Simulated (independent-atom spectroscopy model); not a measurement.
Simulated survey. Each area is atoms × Dirac-Hartree-Slater cross section × dipole angular factor (unpolarised light) × TPP-2M mean free path, with flat transmission and tabulated elemental binding energies, so there are no chemical shifts. The TPP-2M gap parameter is set to 0, which shortens the paths if the solid is an insulator. Listed are full shells bound by more than 14 eV, with kinetic energy above 150 eV and area above 1 % of the strongest (a doublet is listed only if both partners pass the cuts on binding and kinetic energy, and then whole if its stronger partner passes 1 %); Auger lines and the 2s levels of N, O and F are left out, and shallow levels are bands in real solids. Conditions: photon energy 1486.7 eV, 90° between source and analyser; density 8.538 g/cm³.

Task: Every element of the compound shows at least one peak. Which elements are present, and in what ratio?

```
binding energy (eV)  relative intensity
               16.8                 1.6
               19.3                0.79
               66.2                18.7
               68.0                 9.7
               75.1                 5.3
               77.3                 2.7
              102.5                11.7
              105.3                 8.2
              110.8                12.2
              122.5                 3.3
              196.0                 9.0
              205.8                 4.3
              274.7                 3.7
              836.0                46.1
              852.7               100.0
              853.0                31.1
              870.0                50.6
              932.7                26.6
              952.3                13.4
             1008.6                33.4
             1096.7                 7.8
             1128.0                14.4
             1209.0                 5.5
```

In this model the signal per atom, relative to the largest, is 1.00 for the peak at 836.0, 0.543 for the peak at 852.7, 0.578 for the peak at 932.7.

Result: LaCuNi₄. Assignments: 16.8 La 5p3/2, 19.3 La 5p1/2, 66.2 Ni 3p3/2, 68.0 Ni 3p1/2, 75.1 Cu 3p3/2, 77.3 Cu 3p1/2, 102.5 La 4d5/2, 105.3 La 4d3/2, 110.8 Ni 3s, 122.5 Cu 3s, 196.0 La 4p3/2, 205.8 La 4p1/2, 274.7 La 4s, 836.0 La 3d5/2, 852.7 Ni 2p3/2, 853.0 La 3d3/2, 870.0 Ni 2p1/2, 932.7 Cu 2p3/2, 952.3 Cu 2p1/2, 1008.6 Ni 2s, 1096.7 Cu 2s, 1128.0 La 3p3/2, 1209.0 La 3p1/2. Intensity over signal per atom gives La 46.1/1.00 ≈ 46, Ni 100.0/0.543 ≈ 180, Cu 26.6/0.578 ≈ 46, in the ratio 1 : 4 : 1.
